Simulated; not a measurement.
Computed with an electronic-structure code (plane waves, PAW, 600 eV cutoff): PBE, scalar-relativistic, no spin polarisation, Γ-centred 12×12×12 mesh, 0.05 eV Gaussian smearing. The datasets are the program's generated set soft_2.

The calculation on XAu2, where X is one element, gave:

```yaml
Space_group: I4/mmm (No. 139)
Conventional_cell: a = 4.072 Å, b = 4.072 Å, c = 9.609 Å, α = 90.00°, β = 90.00°, γ = 90.00°
Volume: 26.56 Å³/atom
Band_gap: zero (metallic)
Density_of_states_at_the_Fermi_level: 0.51 states/(eV·atom)
Bader_charges: X 1.70; Au -0.85 e
f_electrons_orthogonalised_atomic_orbitals: X 0.53
Formation_energy_from_the_elements_0_K_uncorrected: -0.75 eV/atom
Bulk_modulus_Birch–Murnaghan: 58 GPa
Pressure_derivative_B0′: 4.9
```

Sites: X on 2a, Au on 4e.

**Question.** Which element is X?
A. Th
B. Ac
C. Pa
D. Fr

**Answer.** B. X is Ac, so the compound is AcAu2.

This is a trial structure made by placing the elements on a prototype's sites, so it needn't be the stable form.

Spin–orbit coupling, which matters for such heavy elements, is left out.

Wall-clock times with 3 atoms in the input, where recorded: PBE single point, 2.8 min; PBE fixed-volume relaxation (7 runs), 2.6 to 3.3 min each. They ran on 2 threads (processor not recorded). This isn't a like-for-like benchmark. The program was a development build.
